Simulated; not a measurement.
A plane-wave DFT run (scalar-relativistic PAW potentials unless the input names others): input and command.

```yaml
crystal:
  lattice:
    - [1.6176083533, 0.9339266182, 4.5223827726]
    - [-1.6176083533, 0.9339266182, 4.5223827726]
    - [0.0, -1.8678532364, 4.5223827726]
  atoms:
    - { symbol: Mo, position: [0.5, 0.5, 0.5] }
    - { symbol: W, position: [0.0, 0.0, 0.0] }
    - { symbol: "N", position: [0.7471851534, 0.7471851534, 0.7471851534] }
    - { symbol: "N", position: [0.2528148466, 0.2528148466, 0.2528148466] }
basis:
  ecutwfc: 420
kpoints:
  mp_grid: { grid: [18, 18, 18] }
hamiltonian:
  xc: pbe
scf:
  occupations: { method: fermi_dirac, width: 0.15 }
  conv_thr: 0.3
  max_iter: 80
output:
  forces: true
  eigenvalues: true
  stress: true
```

```bash
dft run input.yaml --threads 1 --pin off --max-ram 3072MiB --backend cpu --events-out ev --progress --plain --runs-dir out
```

**Question.** What is wrong with this input?

**Answer.** The program refuses it, because of a keyword of another program (scf.conv_thr: not typed → 0.3). Without that key it is accepted.

Abridged log:
```
Error: YAML parse error: error: line 19 column 3: unknown field `conv_thr`, expected one of max_iter, algorithm, n_extra_bands, self_checks, convergence, lower_state_search, omitted_lower_state_checks, lower_solution_reach, mixing, occupations, eigensolver, initial_density, exx
  --> <input>:19:3
   |
17 | scf:
18 |   occupations: { method: fermi_dirac, width: 0.15 }
19 |   conv_thr: 0.3
   |   ^ unknown field `conv_thr`, expected one of max_iter, algorithm, n_extra_bands, self_checks, convergence, lower_state_search, omitted_lower_state_checks, lower_solution_reach, mixing, occupations, eigensolver, initial_density, exx
20 |   max_iter: 80
21 | output:
   |
```